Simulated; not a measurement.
Is this GaO stable against decomposition?

All numbers below come from DFT PBE, scalar-relativistic, plane waves, PAW. Settings: cutoff 420 eV, Γ-centred meshes spaced at most about 0.3 Å⁻¹, and about 0.25 Å⁻¹ or finer for metals (2π included), Gaussian smearing. No spin polarisation.

Formation energies are uncorrected and refer to the elements' standard structures at the same level (O₂ as a molecule).

These are static total energies at zero pressure. In GaO P-6m2 an odd number of electrons in the primitive cell allows no gap without spin; a larger cell or a magnetic state could open one.

The competitors are the elements and 3 reference phases of this chemical system (from databases or known types: Ga2O, Ga2O3, GaO), relaxed at the same level; other known phases may be missing.

The candidate was reached from: ZnIr type (P-6m2).

```
Ga O
1.0
     3.04691    0.00000    0.00000
    -1.52346    2.63870    0.00000
     0.00000    0.00000    2.94498
Ga O
1 1
Direct
  0.00000 0.00000 0.00000
  0.66667 0.33333 0.50000
```

Question: Into what would it decompose?

Answer: Its formation energy is -0.684 eV/atom. The lowest competing mixture at this composition is this:

```csv
phase,space group,source,share of atoms,ΔE_f (eV/atom)
Ga,-,element,0.1667,-0.0013
Ga2O3,C2/m (No. 12),Materials Project,0.8333,-1.823
```

The lowest database cell of Ga (-0.0013) lies slightly below the reference, hence the non-zero entry.

The mixture lies at -1.519 eV/atom, and the candidate lies 0.83 eV/atom above it (0.84 eV/atom from unrounded values). The candidate matches no cell in the subsets of the Crystallography Open Database and the Materials Project at hand. The margin is far too high for a likely synthesis. It has the tungsten carbide type.
